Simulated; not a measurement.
Each is relaxed and computed with r²SCAN in a plane-wave PAW code. Which is the only one with a gap?
(A) BaCd2Ge2, I4/mmm (Ge on 4e, Cd on 4d, Ba on 2a)
(B) BaCu2S2, I4/mmm (Ba on 2a, Cu on 4d, S on 4e)
(C) BaB2Rh2, I4/mmm (Rh on 4d, Ba on 2a, B on 4e)
(D) BaNi2P2, I4/mmm (Ba on 2a, Ni on 4d, P on 4e)

B, BaCu2S2, I4/mmm (Ba on 2a, Cu on 4d, S on 4e). BaCu2S2: gap 0.74 eV (direct); BaCd2Ge2: metal; BaB2Rh2: metal; BaNi2P2: metal. Standing as an ambient phase not checked: BaCu2S2, I4/mmm (Ba on 2a, Cu on 4d, S on 4e); BaCd2Ge2, I4/mmm (Ge on 4e, Cd on 4d, Ba on 2a); BaB2Rh2, I4/mmm (Rh on 4d, Ba on 2a, B on 4e); BaNi2P2, I4/mmm (Ba on 2a, Ni on 4d, P on 4e). All cells were relaxed under the symmetry of their starts (and spin orders); stability against distortions was not tested throughout. Rows with no word on spin ran without spin polarisation. Scalar-relativistic: spin–orbit coupling is off unless named, which matters more the heavier the elements.

Potentials: the later of the program's two PAW sets.
